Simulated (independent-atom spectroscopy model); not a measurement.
Simulated ion backscattering from a thin film (Rutherford cross sections with L'Ecuyer screening, mean atomic weights, no energy loss or resonances); ideal resolution, and atoms about as light as the ion give no peak. Conditions: 2 MeV ⁴He ions, scattering angle 160°.

Q: Which composition gives this spectrum?

```
energy (keV)  relative intensity
        1445                38.5
        1755               100.0
```

In this model the signal per atom, relative to the largest, is 0.193 for the peak at 1445, 1.00 for the peak at 1755.

A. Ti₃Sn
B. Ti₆Sn₅
C. Ti₂Sn₃
D. Ti₂Sn

A: D. Assignments: 1445 Ti, 1755 Sn. Intensity over signal per atom gives Ti 38.5/0.193 ≈ 200, Sn 100.0/1.00 ≈ 100, in the ratio 2 : 1.
